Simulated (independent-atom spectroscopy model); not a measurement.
Simulated without chemical shifts from Dirac-Slater cross sections, dipole angular factors and TPP-2M paths; analyser transmission is flat. The TPP-2M gap parameter is set to 0, which shortens the paths if the solid is an insulator. At this photon energy non-dipole terms are ignored and TPP-2M is extrapolated. Listed are full shells bound by more than 14 eV, with kinetic energy above 150 eV and area above 1 % of the strongest (a doublet is listed only if both partners pass the cuts on binding and kinetic energy, and then whole if its stronger partner passes 1 %); Auger lines and the 2s levels of N, O and F are left out, and shallow levels are bands in real solids. Conditions: photon energy 5414.7 eV, 60° between source and analyser; density 4.474 g/cm³.

Question: Every element of the compound shows at least one peak. Which elements are present, and in what ratio?

```csv
binding energy (eV),relative intensity
24.1,3.8
30.3,2.2
52.0,2.5
117.8,4.4
149.7,5.9
182.4,22.2
191.2,16.5
339.7,29.9
388.7,16.3
480.5,14.3
1528.0,100.0
1559.0,56.8
1576.0,72.9
1839.0,70.3
1950.0,99.4
2173.0,49.9
2398.0,36.0
```

In this model the signal per atom, relative to the largest, is 1.00 for the peak at 1528.0, 0.284 for the peak at 1559.0, 0.352 for the peak at 1839.0.

Answer: YbAl₂Si₂. Assignments: 24.1 Yb 5p3/2, 30.3 Yb 5p1/2, 52.0 Yb 5s, 117.8 Al 2s, 149.7 Si 2s, 182.4 Yb 4d5/2, 191.2 Yb 4d3/2, 339.7 Yb 4p3/2, 388.7 Yb 4p1/2, 480.5 Yb 4s, 1528.0 Yb 3d5/2, 1559.0 Al 1s, 1576.0 Yb 3d3/2, 1839.0 Si 1s, 1950.0 Yb 3p3/2, 2173.0 Yb 3p1/2, 2398.0 Yb 3s. Intensity over signal per atom gives Yb 100.0/1.00 ≈ 100, Al 56.8/0.284 ≈ 200, Si 70.3/0.352 ≈ 200, in the ratio 1 : 2 : 2.
